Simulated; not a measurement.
Computed properties of LiNbO3

LiNbO3:
```
LiNbO3
1.0
    2.59127     1.49607     4.54937
   -2.59127     1.49607     4.54937
    0.00000    -2.99214     4.54937
Li Nb O
2 2 6
Direct
  0.75000   0.75000   0.75000
  0.25000   0.25000   0.25000
  0.00000   0.00000   0.00000
  0.50000   0.50000   0.50000
  0.62958   0.87042   0.25000
  0.37042   0.12958   0.75000
  0.25000   0.62958   0.87042
  0.75000   0.37042   0.12958
  0.87042   0.25000   0.62958
  0.12958   0.75000   0.37042
```

Space group R-3c (No. 167); conventional cell a = b = 5.183 Å, c = 13.648 Å, α = β = 90.00°, γ = 120.00°.

Method: PBEsol (plane waves, PAW). Geometry: relaxed at this level of theory. Other levels are named where they apply.

Cell and energy:

- Volume per atom = 10.58 Å³
- Density = 4.64 g/cm³
- Formation energy from the elements (no fitted shifts) = -2.56 eV/atom

Electronic structure:

- Band gap = 2.55 eV (indirect)
- Valence-band maximum = on the Γ–S0 line, 41 % of the way from Γ (k = 0.000, 0.151, -0.151 in fractions of the reciprocal vectors)
- Conduction-band minimum = at F (3 equivalent valleys)
- Smallest direct gap on the standard path = 2.65 eV
- Electron effective mass = 0.32, 0.53, 6.9 mₑ (principal values)
- Electron effective mass with spin–orbit coupling = 0.32, 0.53, 6.9 mₑ (principal values)
- Hole effective mass = 1.3, 2.1, 2.1 mₑ (principal values)
- Hole effective mass with spin–orbit coupling = 1.3, 2.1, 2.1 mₑ (principal values)
- HSE06 gap on the PBEsol cell = 3.96 eV
- Gap with spin–orbit coupling = 2.55 eV

Mechanics:

- Bulk modulus (Birch–Murnaghan fit): 151 GPa
- Pressure derivative B′: 5.0
- Elastic constants (relaxed ions, GPa): C11 = 281, C12 = 70.8, C13 = 99.6, C14 = -30.7, C33 = 268, C44 = 101
- Mechanical stability: stable (all eigenvalues of C positive)
- Hill bulk and shear moduli: 152 and 95.0 GPa
- Young's modulus: 236 GPa
- Poisson's ratio: 0.24
- Debye temperature from the elastic constants: 681 K

Dielectric response:

- Electronic dielectric constant ε∞ (DFPT) = 6.14 (xx = yy), 6.85 (zz)
- Born charges (a third of the trace) = Li +1.14, Nb +8.62, O -3.25 e

Phonons:

- Highest zone-centre frequency (without LO–TO term): 26.13 THz
- Zone-centre stability: unstable, softest mode 202i cm⁻¹
- Dynamical stability on the path: unstable, down to 202i cm⁻¹

The first step of the workflow began from a Materials Project structure, measured or hypothetical; the Crystallography Open Database files this formula in space group No. 167, but the cells were not matched. It is not the phase usual at ambient conditions (space group No. 161). The PBEsol relaxation kept the symmetry of its start. The run is not spin-polarised. The references are the lowest solids computed at this level, not always the standard phases (solids in place of the gases). Scalar-relativistic: spin–orbit coupling is off unless named, which matters more the heavier the elements.

Potentials: the earlier of the program's two PAW sets. The files were generated under PBE; for other functionals the program regenerates the frozen cores, and for LDA and PBEsol the local potential too.
